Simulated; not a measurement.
TaAs4Ge2:
```
CELL_PARAMETERS angstrom
      3.72872     0.00000     0.00000
     -1.86436     3.22917     0.00000
      0.00000     0.00000    46.00000
ATOMIC_POSITIONS crystal
  As 0.33333 0.66667 0.39104
  Ge 0.66667 0.33333 0.41533
  As 0.66667 0.33333 0.46769
  Ta 0.00000 0.00000 0.50000
  As 0.66667 0.33333 0.53231
  Ge 0.66667 0.33333 0.58467
  As 0.33333 0.66667 0.60896
```
The run is spin-polarised; directions of the spins, atom by atom: 0 0 0 ↑ 0 0 0.
Free-standing layer in the xy plane with vacuum along z and no interaction between images.

Relaxed with r²SCAN+D4.

### Question
All from the unnamed program at the r²SCAN+D4 level (PAW), unless another level is named. Give the electronic character.

### Answer
metallic.

### Question
What about the work function?

### Answer
4.92 eV.

Space group P-6m2 (MA2Z4 (prismatic core, outer Z over the empty site)-type). The layer was typed in or built on a layer type; whether it exists free-standing was not checked. The r²SCAN+D4 relaxation kept the symmetry of its start; its stability against distortions is not shown here. The final state is ferromagnetic, the only order run, not a proven ground state. The cell computed holds one magnetic atom, so no antiferromagnetic order was within reach. Other orbital occupations within this spin state were not tried. Spin–orbit coupling is left out wherever it is not named.

Potentials: the later of the program's two PAW sets.
